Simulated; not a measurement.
# Computed properties of BeSnN$_{2}$

BeSnN2:
```
CELL_PARAMETERS angstrom
      1.51996     0.87755     4.78799
     -1.51996     0.87755     4.78799
      0.00000    -1.75510     4.78799
ATOMIC_POSITIONS crystal
  Be 0.00000 0.00000 0.00000
  Sn 0.50000 0.50000 0.50000
  N  0.74247 0.74247 0.74247
  N  0.25753 0.25753 0.25753
```

Space group R-3m (No. 166); conventional cell a = 3.0399 Å, b = 3.0399 Å, c = 14.3640 Å, α = 90.00°, β = 90.00°, γ = 120.00°.

Method: DFT-PBE+D3(BJ) with PAW potentials. Geometry: relaxed at this level of theory. Other levels are named where they apply.

### Cell and energy

```
Quantity                                                            Value
-----------------------------------------------------  ------------------
Volume per atom                                                   9.58 Å³
Density                                                        6.75 g/cm³
Formation energy from the elements (no fitted shifts)  14 kJ/mol of atoms
```

### Electronic structure

```
Property                                                                                                                                               Value
------------------------------------------------  ----------------------------------------------------------------------------------------------------------
Band gap                                                                                                                                  1.62 eV (indirect)
Valence-band maximum                              on the Γ–S0 line, 49 % of the way from Γ (k = 0.000, 0.169, -0.169 in fractions of the reciprocal vectors)
Conduction-band minimum                                                                                                          at F (3 equivalent valleys)
Smallest direct gap on the standard path                                                                                                             1.77 eV
Electron effective mass                                                                                               0.32, 0.32, 0.75 mₑ (principal values)
Electron effective mass with spin–orbit coupling                                                                      0.32, 0.32, 0.76 mₑ (principal values)
Hole effective mass with spin–orbit coupling                                                                            0.26, 1.2, 4.5 mₑ (principal values)
Gap with spin–orbit coupling                                                                                                                         1.62 eV
```

### Mechanics

```
Item                                  Value
----------------------------------  -------
Bulk modulus (Birch–Murnaghan fit)  196 GPa
Pressure derivative B′                  4.3
```

The start of the workflow was typed in or built on a structure type; neither database checked (COD, Materials Project) lists it. Whether it is the stable phase at ambient conditions was not checked. Symmetry was held in the PBE+D3(BJ) relaxation; its stability against distortions is not shown here. The references are the lowest solids computed at this level, not always the standard phases (solids in place of the gases). Scalar-relativistic: spin–orbit coupling is off unless named, which matters more the heavier the elements.

Potentials: the earlier of the program's two PAW sets.
